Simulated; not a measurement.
**TePbSe: course of a relaxation**

Method: DFT PBE, scalar-relativistic, plane waves, PAW. Settings: 420 eV cutoff, 12×12×8 k-mesh, Gaussian smearing of 0.10 eV, no spin polarisation.

What was changed in SnSeS: S → Te, Sn → Pb on all its sites, cell and atoms relaxed.

Spin–orbit coupling is left out, which can shift energies with elements as heavy as these.

Command:

```bash
dft run input.yaml --threads 1 --pin off --max-ram 1331MiB --backend cpu --events-out ev --progress --plain --runs-dir out
```

Input:

```yaml
crystal:
  lattice:
    - [4.5583715414, 0.0, 0.0]
    - [-2.2791857707, 3.9476655547, 0.0]
    - [0.0, 0.0, 5.0408626769]
  atoms:
    - { symbol: Pb, position: [0.3333333333, 0.6666666667, -0.0196830196] }
    - { symbol: Se, position: [0.0, 0.0, 0.6762309403] }
    - { symbol: Te, position: [0.6666666667, 0.3333333333, 0.3434530794] }
basis:
  ecutwfc: 420
kpoints:
  mp_grid: { grid: [12, 12, 8] }
hamiltonian:
  xc: pbe
scf:
  occupations: { method: gaussian, width: 0.1 }
output:
  forces: true
  stress: true
  eigenvalues: true
relax:
  adjacent_minimum: "off"
  f_tol: 0.01
  max_steps: 60
  cell: { stress_tol: 0.1 }
```

F is the free energy. Steps run on the plane waves of an earlier cell, but the last one, and at times one on the way, on a freshly chosen basis, so a repeated geometry can differ a little in energy.

Steps:

```
step F − F(1) (eV) largest force component (eV/Å) V (Å³/atom) P (GPa)
   1         0.0000                           0.137       30.237    -0.04
   2        -0.0045                           0.032       30.220     0.05
   3        -0.0062                           0.025       30.273     0.01
   4        -0.0092                           0.005       30.333     0.01
   5        -0.0095                           0.012       30.532    -0.25
   6        -0.0100                           0.004       30.330     0.04
   7        -0.0100                           0.004       30.330     0.04
```

Relaxed structure:

```cif
data_structure
_symmetry_space_group_name_H-M 'P 1'
_symmetry_Int_Tables_number 1
_cell_length_a 4.4384
_cell_length_b 4.4384
_cell_length_c 5.3336
_cell_angle_alpha 90.000
_cell_angle_beta 90.000
_cell_angle_gamma 120.000
_cell_volume 90.99
loop_
_atom_site_label
_atom_site_type_symbol
_atom_site_fract_x
_atom_site_fract_y
_atom_site_fract_z
_atom_site_occupancy
Pb1 Pb 0.33333 0.66667 0.98451 1
Se1 Se 0.00000 0.00000 0.68190 1
Te1 Te 0.66667 0.33333 0.33359 1
```

It takes space group P3m1 (No. 156, trigonal). The conventional cell has a = 4.438 Å, b = 4.438 Å, c = 5.334 Å, α = 90.00°, β = 90.00°, γ = 120.00°. Around Pb (site symmetry 3m) lie 3 Se at 3.03 Å and 3 Te at 3.17 Å. Se (site symmetry 3m) has 3 Pb at 3.03 Å and 3 Te at 3.17 Å as nearest neighbours. Around Te (site symmetry 3m) lie 3 Se at 3.17 Å and 3 Pb at 3.17 Å.

The run converged. The run took about 8 core-minutes.